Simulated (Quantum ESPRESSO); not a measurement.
# Ti4O6NF: input and log of a self-consistent run

Computed values, not a measurement. The program is pw.x of Quantum ESPRESSO 7.5 (plane-wave density functional theory). The cell is made up: 12 atoms on a fluorite lattice, with randomly drawn elements, strain and displacements, not relaxed. PseudoDojo standard norm-conserving files (v0.5 for PBE, v0.4.1 for LDA and PBEsol) set the functional; there is no spin polarisation, spin-orbit coupling or dispersion term, and the masses in the input are unused placeholders.

Input:

```
&control calculation='scf', pseudo_dir='./dojo.nc.sr.pbe.v0_5.standard.upf', outdir='./o', disk_io='low', tprnfor=.true., tstress=.true. /
&system ibrav=0, nat=12, ntyp=4, nbnd=54, ecutwfc=84.00895049, nosym=.true., tot_charge=0,
 occupations='smearing', smearing='fd', degauss=0.0018374661
/
&electrons conv_thr=7.350e-09, electron_maxstep=60, /
ATOMIC_SPECIES
F 1.0 F.upf
N 1.0 N.upf
O 1.0 O.upf
Ti 1.0 Ti.upf
CELL_PARAMETERS angstrom
4.6716 -0.0635 0.0453
-0.0635 4.7604 -0.017
0.0453 -0.017 4.7894
ATOMIC_POSITIONS angstrom
Ti -0.0147 0.0095 -0.0222
Ti 0.0092 2.403 2.4285
Ti 2.338 -0.0254 2.4454
Ti 2.3209 2.3457 0.0131
O 1.116 1.1733 1.2092
N 1.1739 1.1319 3.617
F 1.1222 3.5028 1.2007
O 1.1348 3.543 3.5791
O 3.5085 1.1456 1.2231
O 3.5322 1.1297 3.5974
O 3.4587 3.4964 1.2208
O 3.5006 3.5453 3.6205
K_POINTS automatic
5 5 5 1 1 1
```

The log is shortened where brackets say so; the opening notice, blank lines, dates and the lines on written files are dropped, and the path of the files is cut. It prints rydbergs, bohrs and kilobars, and counts compression as positive stress. With no partly filled state, the Fermi energy that it prints is only some level between the filled and the empty states on the mesh, and need not lie in the true gap.

```
     Program PWSCF v.7.5
     Parallel version (MPI & OpenMP), running on       4 processor cores
     Number of MPI processes:                 4
     Threads/MPI process:                     1
     [start-up lines left out]
     bravais-lattice index     =            0
     lattice parameter (alat)  =       8.8293  a.u.
     unit-cell volume          =     718.5601 (a.u.)^3
     number of atoms/cell      =           12
     number of atomic types    =            4
     number of electrons       =        96.00
     number of Kohn-Sham states=           54
     kinetic-energy cutoff     =      84.0090  Ry
     charge density cutoff     =     336.0358  Ry
     scf convergence threshold =      7.3E-09
     mixing beta               =       0.7000
     number of iterations used =            8  plain     mixing
     Exchange-correlation= PBE
                           (   1   4   3   4   0   0   0)
     [axes and pseudopotential details left out]
   Cartesian axes
     site n.     atom                  positions (alat units)
         1        Ti     tau(   1) = (  -0.0031462   0.0020333  -0.0047515  )
         2        Ti     tau(   2) = (   0.0019691   0.5143131   0.5197709  )
         3        Ti     tau(   3) = (   0.5004012  -0.0054364   0.5233880  )
         4        Ti     tau(   4) = (   0.4967413   0.5020492   0.0028038  )
         5        O      tau(   5) = (   0.2388570   0.2511209   0.2588046  )
         6        N      tau(   6) = (   0.2512493   0.2422601   0.7741450  )
         7        F      tau(   7) = (   0.2401840   0.7497028   0.2569853  )
         8        O      tau(   8) = (   0.2428808   0.7583068   0.7660333  )
         9        O      tau(   9) = (   0.7509228   0.2451923   0.2617796  )
        10        O      tau(  10) = (   0.7559953   0.2417892   0.7699500  )
        11        O      tau(  11) = (   0.7402641   0.7483331   0.2612873  )
        12        O      tau(  12) = (   0.7492320   0.7587991   0.7748941  )
     number of k points=    63  Fermi-Dirac smearing, width (Ry)=  0.0018
                       cart. coord. in units 2pi/alat
        k(    1) = (   0.1004308   0.0998342   0.0969584), wk =   0.0320000
        k(    2) = (   0.0985478   0.1005059   0.2920866), wk =   0.0320000
     [further k points left out]
     Dense  grid:    74795 G-vectors     FFT dimensions: (  54,  54,  54)
     Estimated max dynamical RAM per process >     241.37 MB
     Estimated total dynamical RAM >     910.68 MB
     Initial potential from superposition of free atoms
     starting charge      95.9936, renormalised to      96.0000
     Starting wfcs are   72 randomized atomic wfcs
     total cpu time spent up to now is       10.2 secs
     per-process dynamical memory:   200.3 Mb
     Self-consistent Calculation
     iteration #  1     ecut=    84.01 Ry     beta= 0.70
     Davidson diagonalization with overlap
     ethr =  1.00E-02,  avg # of iterations =  2.0
     total cpu time spent up to now is       21.5 secs
     total energy              =    -740.97465177 Ry
     estimated scf accuracy    <       6.17446071 Ry
     iteration #  2     ecut=    84.01 Ry     beta= 0.70
     Davidson diagonalization with overlap
     ethr =  6.43E-03,  avg # of iterations =  8.5
     total cpu time spent up to now is       45.4 secs
     total energy              =    -733.53217119 Ry
     estimated scf accuracy    <      77.37261560 Ry
     iteration #  3     ecut=    84.01 Ry     beta= 0.70
     Davidson diagonalization with overlap
     ethr =  6.43E-03,  avg # of iterations =  6.3
     total cpu time spent up to now is       66.4 secs
     total energy              =    -744.42270753 Ry
     estimated scf accuracy    <       1.17295704 Ry
     iteration #  4     ecut=    84.01 Ry     beta= 0.70
     Davidson diagonalization with overlap
     ethr =  1.22E-03,  avg # of iterations =  4.7
     total cpu time spent up to now is       79.6 secs
     total energy              =    -744.46101799 Ry
     estimated scf accuracy    <       0.95761311 Ry
     iteration #  5     ecut=    84.01 Ry     beta= 0.70
     Davidson diagonalization with overlap
     ethr =  9.98E-04,  avg # of iterations =  1.7
     total cpu time spent up to now is       91.3 secs
     total energy              =    -744.28448099 Ry
     estimated scf accuracy    <       0.66098820 Ry
     [iterations 6 to 15 left out]
     iteration # 16     ecut=    84.01 Ry     beta= 0.70
     Davidson diagonalization with overlap
     ethr =  4.49E-09,  avg # of iterations =  5.1
     total cpu time spent up to now is      284.9 secs
     total energy              =    -744.37546039 Ry
     estimated scf accuracy    <       0.00000047 Ry
     iteration # 17     ecut=    84.01 Ry     beta= 0.70
     Davidson diagonalization with overlap
     ethr =  4.87E-10,  avg # of iterations =  5.9
     total cpu time spent up to now is      302.9 secs
     total energy              =    -744.37546041 Ry
     estimated scf accuracy    <       0.00000042 Ry
     iteration # 18     ecut=    84.01 Ry     beta= 0.70
     Davidson diagonalization with overlap
     ethr =  4.36E-10,  avg # of iterations =  5.1
     total cpu time spent up to now is      323.0 secs
     total energy              =    -744.37546050 Ry
     estimated scf accuracy    <       0.00000018 Ry
     iteration # 19     ecut=    84.01 Ry     beta= 0.70
     Davidson diagonalization with overlap
     ethr =  1.87E-10,  avg # of iterations =  2.8
     total cpu time spent up to now is      336.2 secs
     total energy              =    -744.37546050 Ry
     estimated scf accuracy    <       0.00000005 Ry
     iteration # 20     ecut=    84.01 Ry     beta= 0.70
     Davidson diagonalization with overlap
     ethr =  5.69E-11,  avg # of iterations =  5.5
     total cpu time spent up to now is      357.4 secs
     End of self-consistent calculation
          k = 0.1004 0.0998 0.0970 (  9340 PWs)   bands (ev):
   -44.5300 -44.5059 -44.4339 -44.3104 -21.1251 -20.9170 -20.8529 -20.8050
   -20.7958 -20.7272 -20.6841 -20.6657 -20.6274 -20.5788 -20.5482 -20.4617
   -12.5633  -6.2813  -4.9628  -4.7901  -4.6323  -4.4645  -3.5516   0.6933
     4.5159   4.5841   4.6228   6.3096   6.5701   6.6037   7.3841   7.5259
     7.8202   8.0790   8.4762   8.5993   9.5549   9.8961  10.1727  10.9796
    11.0955  11.2690  11.4432  11.5289  12.3118  13.0142  13.0512  13.2499
    14.4526  14.5716  14.9554  14.9955  15.0471  15.1310
     [levels at the other k points left out]
     the Fermi energy is    13.8130 ev
!    total energy              =    -744.37546052 Ry
     estimated scf accuracy    <          3.9E-09 Ry
     smearing contrib. (-TS)   =      -0.00000000 Ry
     internal energy E=F+TS    =    -744.37546052 Ry
     The total energy is F=E-TS. E is the sum of the following terms:
     one-electron contribution =    -168.81788590 Ry
     hartree contribution      =     143.02146298 Ry
     xc contribution           =    -137.79731505 Ry
     ewald contribution        =    -580.78172254 Ry
     convergence has been achieved in  20 iterations
     Forces acting on atoms (cartesian axes, Ry/au):
     atom    1 type  4   force =    -0.02691868    0.09685927   -0.06279315
     atom    2 type  4   force =    -0.04345381   -0.10814313    0.06879698
     atom    3 type  4   force =     0.03166423    0.10291444    0.06324349
     atom    4 type  4   force =     0.03440902   -0.10285442   -0.06957667
     atom    5 type  3   force =     0.03322433   -0.01244279    0.01737681
     atom    6 type  2   force =     0.01699654    0.01720375   -0.01114765
     atom    7 type  1   force =     0.00469946    0.03520961   -0.02089069
     atom    8 type  3   force =     0.02002776   -0.02255609    0.01068113
     atom    9 type  3   force =    -0.03253559   -0.00839290   -0.01636753
     atom   10 type  3   force =    -0.01182216    0.01302090    0.01568246
     atom   11 type  3   force =    -0.00194515    0.00174268    0.01296744
     atom   12 type  3   force =    -0.02434594   -0.01256130   -0.00797263
     Total force =     0.269251     Total SCF correction =     0.000198
     Computing stress (Cartesian axis) and pressure
          total   stress  (Ry/bohr**3)                   (kbar)     P=      202.93
   0.00186804   0.00018473  -0.00011251          274.80       27.17      -16.55
   0.00018473   0.00123779   0.00006601           27.17      182.08        9.71
  -0.00011251   0.00006601   0.00103255          -16.55        9.71      151.89
     init_run     :      6.82s CPU      7.29s WALL (       1 calls)
     electrons    :    344.93s CPU    347.30s WALL (       1 calls)
     forces       :      3.27s CPU      3.31s WALL (       1 calls)
     stress       :      8.65s CPU      8.65s WALL (       1 calls)
     [timing details left out]
     PWSCF        :   6m 6.61s CPU   6m 9.63s WALL
     JOB DONE.
```

In other units: free energy -10127.744 eV for the cell, pressure 20.29 GPa, largest force component 2.780 eV/Å. A rerun of this cell at a cutoff of 1437 eV and k mesh 7 x 7 x 7 moved values by no more than 0.002 eV in energy, 0.06 GPa in stress and 0.005 eV/Å in force.